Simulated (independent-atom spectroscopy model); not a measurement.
## X-ray reflectivity of GaAs / InP

Simulated: specular X-ray reflectivity by Parratt recursion with Névot-Croce roughness and Henke factors; no beam divergence or background; θ is the grazing angle of incidence, not 2θ. Photon energy 8047.8 eV; layers from the top.

```
layer  density (g/cm³)  thickness (nm)  roughness of its top (nm)
 GaAs             5.18            5.79                       0.69
  InP             4.81       substrate                       0.44
```

```
θ (°)  log₁₀ R
  0.1    -0.01
 0.15    -0.02
  0.2    -0.03
 0.25    -0.06
  0.3    -0.26
 0.35    -0.89
  0.4    -1.30
 0.45    -1.63
  0.5    -1.92
 0.55    -2.18
  0.6    -2.41
 0.65    -2.63
  0.7    -2.81
 0.75    -2.97
  0.8    -3.11
 0.85    -3.23
  0.9    -3.34
 0.95    -3.45
    1    -3.56
 1.05    -3.68
  1.1    -3.81
 1.15    -3.95
  1.2    -4.10
 1.25    -4.25
  1.3    -4.41
 1.35    -4.57
  1.4    -4.73
 1.45    -4.86
  1.5    -4.97
 1.55    -5.06
  1.6    -5.14
 1.65    -5.21
  1.7    -5.29
 1.75    -5.38
  1.8    -5.48
 1.85    -5.60
  1.9    -5.74
 1.95    -5.91
    2    -6.09
 2.05    -6.29
  2.1    -6.51
 2.15    -6.72
  2.2    -6.89
 2.25    -7.00
  2.3    -7.05
 2.35    -7.07
  2.4    -7.09
 2.45    -7.13
  2.5    -7.20
 2.55    -7.29
```

The reflectivity stays below one half from 0.35° on. Away from its ends the grid shows no minima deeper than 0.02 in log₁₀ R, and log₁₀ R is -7.3 at 2.55°.
